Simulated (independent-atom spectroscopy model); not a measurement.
Simulated ion backscattering from a thin film (Rutherford cross sections with L'Ecuyer screening, mean atomic weights, no energy loss or resonances); ideal resolution, and atoms about as light as the ion give no peak. Conditions: 2 MeV ⁴He ions, scattering angle 165°.

Task: Which composition gives this spectrum?

```csv
energy (keV),relative intensity
1221,3.1
1697,21.8
1768,100.0
1836,67.2
```

In this model the signal per atom, relative to the largest, is 0.0460 for the peak at 1221, 0.324 for the peak at 1697, 0.496 for the peak at 1768, 1.00 for the peak at 1836.

A. Te₆Mo₃WS₂
B. Te₃MoWS
C. TeMoWS₃
D. Te₄Mo₂WS₂

Result: B. Assignments: 1221 S, 1697 Mo, 1768 Te, 1836 W. Intensity over signal per atom gives S 3.1/0.0460 ≈ 67, Mo 21.8/0.324 ≈ 67, Te 100.0/0.496 ≈ 200, W 67.2/1.00 ≈ 67, in the ratio 1 : 1 : 3 : 1.
